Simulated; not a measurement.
TaS₂:
Space group R3m, hexagonal axes (No. 160); a = 3.2699 Å, b = 3.2699 Å, c = 17.7370 Å, α = 90.00°, β = 90.00°, γ = 120.00°

```tsv
atom	site	symmetry	x	y	z
Ta	3a	3m	0.0000	0.0000	0.1667
S	3a	3m	0.0000	0.0000	0.5877
S	3a	3m	0.0000	0.0000	0.4127
```
(The calculation used a cell of 3 atoms; values per cell refer to that cell.)

Relaxed at zero pressure with the unnamed program at the LDA level (PAW).

Q: The volume is lowered by 3 % and shape and atoms relax at that volume. What pressure results, and how do the axes share the change?

A: 1.5 GPa; a -0.4 %, b -0.4 %, c -2.2 %; the energy rises by 2 meV/atom.

Q: Give the new structure.

A: 
Space group R3m, hexagonal axes (No. 160); a = b = 3.2561 Å, c = 17.3514 Å, α = β = 90.00°, γ = 120.00°

```csv
atom,site,symmetry,x,y,z
Ta,3a,3m,0.0000,0.0000,0.8334
S,3a,3m,0.0000,0.0000,0.4103
S,3a,3m,0.0000,0.0000,0.5893
```

The phase is kept; no other phase was compared at this pressure.

The workflow started from a Materials Project entry (that database holds measured and hypothetical structures alike); the Crystallography Open Database copy checked does not list it. COD files the formula under space group No. 42, 164, 166, 194. Whether it is the stable phase at ambient conditions was not checked. Symmetry was held in the LDA relaxation; whether a distortion lowers the energy is not shown. No spin polarisation was allowed. A crystal of weakly bound layers computed without a dispersion correction: the cell and the soft elastic constants depend strongly on that. Scalar-relativistic: spin–orbit coupling is off unless named, which matters more the heavier the elements.

Potentials: the earlier of the program's two PAW sets. The files were generated under PBE; for other functionals the program regenerates the frozen cores, and for LDA and PBEsol the local potential too.
